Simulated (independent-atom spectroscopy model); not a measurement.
X-ray reflectivity of Hf / La / Pd / Bi₂Se₃ / SrTiO₃

Model calculation of the specular X-ray reflectivity by Parratt recursion with Névot-Croce roughness and Henke factors; no beam divergence or background; θ is the grazing angle of incidence, not 2θ. Photon energy 6930.3 eV; layers from the top.

```tsv
layer	density (g/cm³)	thickness (nm)	roughness of its top (nm)
Hf	12.69	48.1	0.72
La	6	9.37	0.36
Pd	11.53	2.46	0.52
Bi₂Se₃	6.28	12.9	0.12
SrTiO₃	5.12	substrate	0.72
```

```
θ (°)  log₁₀ R
 0.07    -0.01
 0.09    -0.02
 0.11    -0.02
 0.13    -0.02
 0.15    -0.03
 0.17    -0.03
 0.19    -0.04
 0.21    -0.04
 0.23    -0.04
 0.25    -0.05
 0.27    -0.05
 0.29    -0.06
 0.31    -0.07
 0.33    -0.07
 0.35    -0.08
 0.37    -0.09
 0.39    -0.10
 0.41    -0.11
 0.43    -0.13
 0.45    -0.15
 0.47    -0.18
 0.49    -0.23
 0.51    -0.32
 0.53    -0.48
 0.55    -0.66
 0.57    -0.80
 0.59    -0.94
 0.61    -1.12
 0.63    -1.12
 0.65    -1.31
 0.67    -1.42
 0.69    -1.43
 0.71    -1.56
 0.73    -1.61
 0.75    -1.75
 0.77    -1.86
 0.79    -1.72
 0.81    -1.81
 0.83    -2.30
 0.85    -2.07
 0.87    -1.79
 0.89    -2.03
 0.91    -2.99
 0.93    -2.17
 0.95    -1.92
 0.97    -2.24
 0.99    -3.44
 1.01    -2.36
 1.03    -2.15
 1.05    -2.49
 1.07    -3.32
 1.09    -2.65
 1.11    -2.50
 1.13    -2.85
 1.15    -3.10
 1.17    -2.75
 1.19    -2.84
 1.21    -3.52
 1.23    -3.02
 1.25    -2.66
```

The reflectivity stays below one half from 0.51° on. Away from its ends the grid shows 7 minima deeper than 0.02 in log₁₀ R, and log₁₀ R is -2.7 at 1.25°. Above the critical angle this step would barely resolve the fastest fringes.
